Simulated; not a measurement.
The calculation used DFT PBE, scalar-relativistic, plane waves, PAW. All cells share a 420 eV cutoff and Γ-centred k meshes spaced at most about 0.3 Å⁻¹ (about 0.25 or finer for metals, 2π included). No spin polarisation.

All energies are static (0 K, no zero-point motion).

Question: Order these relaxed structures of ReP2 by energy, lowest first, with the energy over the lowest of them.
A.

```
Re P
1.0
    -1.54828    2.33096    6.05491
     1.54828   -2.33096    6.05491
     1.54828    2.33096   -6.05491
Re P
2 4
Direct
  0.38092 0.38092 0.00000
  0.61908 0.61908 0.00000
  0.21595 0.71595 0.50000
  0.78405 0.28405 0.50000
  0.22924 0.00000 0.22924
  0.77076 0.00000 0.77076
```

B.

```
Re P
1.0
     3.48656    0.00000    0.00000
    -1.74328    3.01945    0.00000
     0.00000    0.00000    4.88342
Re P
1 2
Cartesian
  0.0000 0.0000 0.0000
  1.7433 1.0065 1.2979
  1.7433 1.0065 3.5855
```

C.

```
Re P
1.0
     3.99590    0.00000    0.00000
     0.00000    3.99590    0.00000
     0.00000    0.00000    2.99875
Re P
1 2
Direct
  0.00000 0.00000 0.00000
  0.50000 0.00000 0.50000
  0.00000 0.50000 0.50000
```

D.

```
Re P
1.0
     3.08674    0.00000    0.00000
    -1.54337    2.67320    0.00000
     0.00000    0.00000    5.15107
Re P
1 2
Cartesian
  0.0000 0.0000 0.0000
  0.0000 1.7821 3.4746
  1.5434 0.8911 1.6765
```

E.

```
Re P
1.0
     5.26047    0.00000    0.00000
     0.00000    3.04990    0.00000
    -1.60569    0.00000    5.81060
Re P
2 4
Direct
  0.95887 0.25000 0.79589
  0.04113 0.75000 0.20411
  0.64005 0.75000 0.87560
  0.35995 0.25000 0.12440
  0.21220 0.75000 0.62363
  0.78780 0.25000 0.37637
```

Answer: B (0 meV/atom), E (16 meV/atom), D (112 meV/atom), A (135 meV/atom), C (674 meV/atom). Forms: B P-6m2; E P2_1/m; D cadmium iodide type, P-3m1; A Immm; C P4/mmm. Counting P atoms around Re (those within 1.25 times the shortest such distance or 1.15 times the sum of covalent radii): B has Re 6; E has Re 6; D has Re 6; A has Re 8; C has Re 8. B holds P–P pairs (shortest 2.29 Å); E holds P–P pairs (shortest 2.36 Å); A holds P–P pairs (shortest 2.14 Å) (bonds between like non-metal atoms; other contacts aren't counted). All come from invented guesses.

The k mesh leaves some 4 meV/atom of noise in the energy of each metallic cell. Spin–orbit coupling, which can matter for Re, is left out. Cells relaxed within their symmetry can be saddle points. Some candidate types were left out of the draw beforehand, so a known form may be missing.
